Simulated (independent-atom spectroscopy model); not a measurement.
Yb₄Cl₆O: neutron scattering length density

Material: Yb₄Cl₆O, density 6.451 g/cm³ (from a DFT-relaxed cell). Calculated from tabulated bound coherent scattering lengths (real part) and cross sections, with absorption scaled as 1/v; nuclear scattering only.

Wavelength 10 Å.

```
Scattering length density                                : 4.76 × 10⁻⁶ Å⁻²
Absorption coefficient                                   : 7.98 cm⁻¹
Incoherent coefficient                                   : 0.202 cm⁻¹
N × coherent cross section (no crystal structure)        : 0.637 cm⁻¹
1/e length, absorption and incoherent                    : 1.22 mm
X-ray scattering length density at Cu Kα (rₑNΣf₁, Henke) : 43.2 × 10⁻⁶ Å⁻²
```
